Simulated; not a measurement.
The start is a database structure of MgB2 (Materials Project). Cell shape, volume and atoms are optimised at zero target pressure with PBE (plane waves to 420 eV, PAW, scalar-relativistic). The first steps use a coarse 9×9×7 k-mesh.

Initial structure:
```
MgB2
1.0
    3.06276     0.00000     0.00000
   -1.53138     2.65243     0.00000
    0.00000     0.00000     3.52087
Mg B
1 2
Direct
  0.00000   0.00000   0.00000
  0.66667   0.33333   0.50000
  0.33333   0.66667   0.50000
```

Question: How much energy is released per atom?

Answer: Under 0.01 eV/atom.

Question: What band gap does the relaxed structure have at this level?

Answer: No gap (metallic).

Question: Give the final cell and atomic positions.

Answer: 
```cif
data_B2Mg
_chemical_formula_sum 'Mg1 B2'
_space_group_name_H-M_alt 'P6/mmm'
_space_group_IT_number 191
_space_group_name_Hall '-P 6 2'
_cell_length_a 3.07433
_cell_length_b 3.07433
_cell_length_c 3.52753
_cell_angle_alpha 90.000
_cell_angle_beta 90.000
_cell_angle_gamma 120.000
loop_
_atom_site_label
_atom_site_type_symbol
_atom_site_symmetry_multiplicity
_atom_site_Wyckoff_symbol
_atom_site_fract_x
_atom_site_fract_y
_atom_site_fract_z
_atom_site_occupancy
Mg1 Mg 1 a 0.00000 0.00000 0.00000 1
B1 B 2 d 0.33333 0.66667 0.50000 1
```

The space group stays P6/mmm (No. 191) (the run could not lower it); the end is AFLOW prototype AB2_hP3_191_a_d (C32, as in AlB2), with 3 atoms in the primitive cell. Final values are on a 17×17×13 k-mesh of the relaxed cell. No spin polarisation in the result.

The run could not lose the symmetry of its start; a randomly shaken copy of 3 atoms returns to this structure.

All atoms sit on sites fixed by symmetry, so only the cell could relax.
